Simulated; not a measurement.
# CmC in the rocksalt structure

Level of theory: DFT, PBE, scalar-relativistic, collinear spin; plane waves to 420 eV with PAW datasets, Γ-centred 12×12×12 mesh, 0.05 eV Gaussian smearing. The datasets are the program's generated set soft_2.

```xyz
2
Lattice="0.0000 2.5434 2.5434 2.5434 0.0000 2.5434 2.5434 2.5434 0.0000" Properties=species:S:1:pos:R:3 pbc="T T T"
Cm    2.5434    2.5434    2.5434
C     0.0000    0.0000    0.0000
```

The cell came from substitution into a structure type; whether the compound takes it is for experiment to say.

Magnetic state: ferromagnetic, site spin moments Cm 6.13; C -0.45 μB.

The cell above was scaled in volume, its shape and atoms being fixed by the lattice's symmetry. Energies are counted from the cell above.

The cell is relaxed to zero pressure at this level.

```
V (Å³/atom)  ΔE (meV/atom)  P from the stress (GPa)
     15.548          19.60                     7.12
     15.795          10.27                     5.05
     16.124           2.48                     2.44
     16.453           0.00                     0.00
     16.782           2.34                    -2.16
     17.111           8.77                    -3.91
     17.605          24.39                    -6.24
     18.098          46.89                    -8.30
```

Do the energies and the pressures agree? Compare −ΔE/ΔV between neighbouring points (1 meV/Å³ = 0.1602 GPa) with the mean of their pressures.

```json
{"interval (Å³/atom)": "15.55 to 15.79", "−ΔE/ΔV (GPa)": "6.1", "mean P (GPa)": "6.1"}
{"interval (Å³/atom)": "15.79 to 16.12", "−ΔE/ΔV (GPa)": "3.8", "mean P (GPa)": "3.7"}
{"interval (Å³/atom)": "16.12 to 16.45", "−ΔE/ΔV (GPa)": "1.2", "mean P (GPa)": "1.2"}
{"interval (Å³/atom)": "16.45 to 16.78", "−ΔE/ΔV (GPa)": "-1.1", "mean P (GPa)": "-1.1"}
{"interval (Å³/atom)": "16.78 to 17.11", "−ΔE/ΔV (GPa)": "-3.1", "mean P (GPa)": "-3.0"}
{"interval (Å³/atom)": "17.11 to 17.60", "−ΔE/ΔV (GPa)": "-5.1", "mean P (GPa)": "-5.1"}
{"interval (Å³/atom)": "17.60 to 18.10", "−ΔE/ΔV (GPa)": "-7.3", "mean P (GPa)": "-7.3"}
```
They differ by 0.09 GPa at most.

What do the two routes give for V0, B0 and B0′?

A third-order Birch–Murnaghan fit of the energies: V0 = 16.45 Å³/atom, B0 = 112 GPa, B0′ = 5.5. A polynomial of P in ln V, with B = −dP/d ln V at P = 0: V0 = 16.46 Å³/atom, B0 = 111 GPa, B0′ = 4.7. B0′ isn't converged to its last digit.

The largest spin moment goes from 6.06 to 6.25 μB along the curve.

B0·V0 = 111.8 GPa × 16.45 Å³ = 11.47 eV/atom sets the scale: near the minimum ΔE ≈ ½ B0 V0 x², with x = V/V0 − 1, and a pressure of 1.1 GPa squeezes the volume by about 1 %. At the ends of the curve: x = −5.5 % predicts 17.3 meV/atom and the run gives 19.6; x = +10.0 % predicts 57.5 meV/atom and the run gives 46.9. The curve is steeper than the parabola on the compressed side and flatter on the expanded side: the bulk modulus rises with pressure.

The largest site moment grows with the volume while the cell's goes from 6.28 to 6.02 μB.

Without a U the 5f levels of Cm lie too near the Fermi level, so their share of the states there, and what hangs on it, is overstated. Spin–orbit coupling, which matters for such heavy elements, is left out. Site moments are of spin, integrated over atomic spheres.

The open shells may stand above their lowest state. The run is a metal.

Run times: 8 of the runs behind this (inputs of 2 atoms) took 4.3 to 12 s of wall time each (median 4.6 s), on 2 threads of Arm Neoverse V1. Launch command: `dft run input.yaml --threads 2 --pin off --max-ram 3072MiB --backend cpu --events-out ev --progress --plain --runs-dir out`. The hosts were shared with other jobs. The program was a development build.
